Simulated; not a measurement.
Consider the following.

As (A7 type, space group R-3m)

```
CELL_PARAMETERS angstrom
      1.87270     1.08120     3.25149
     -1.87270     1.08120     3.25149
      0.00000    -2.16240     3.25149
ATOMIC_POSITIONS crystal
  As 0.23274 0.23274 0.23274
  As 0.76726 0.76726 0.76726
```

In each cell atom 2 (As, nearest neighbour As at 2.517 Å; its periodic images, 3.7 Å or more away, move with it) moves by s·(0.707, 0.707, 0.000) (along Cartesian [110]), the rest being held.

All values below come from PBEsol-D3(BJ) (plane waves to 420 eV, PAW, scalar-relativistic). k mesh 12×12×12 (Γ-centred), Fermi-Dirac smearing 0.05 eV. The energy includes the smearing's −TS. With partly filled bands, energies and forces of such displacements shift with the k mesh and the smearing. As was relaxed with its symmetry unable to fall. The zero of ΔE is the undisplaced structure.

The scan covers s from -0.250 to 0.250 Å in 11 points.

Q: Is this a single well or a double well?

A: A single well with its minimum at or next to zero displacement.

Q: Is the energy the same for displacements of ±0.250 Å, and if not, which side lies higher?

A: Not even: the negative side lies higher at ±0.250 Å. With its periodic images moving along, the atom's site symmetry in this cell is 3m.

Q: What force acts on the atom along the line at s = -0.250 Å?

A: 1.15 eV/Å.

Q: What is the force constant k = d²E/ds² of this move at s = 0?

A: 3.28 eV/Å².

(A displaced cell: forces are minus the slopes of the energy, force constants its curvatures, and phonons follow from these.)
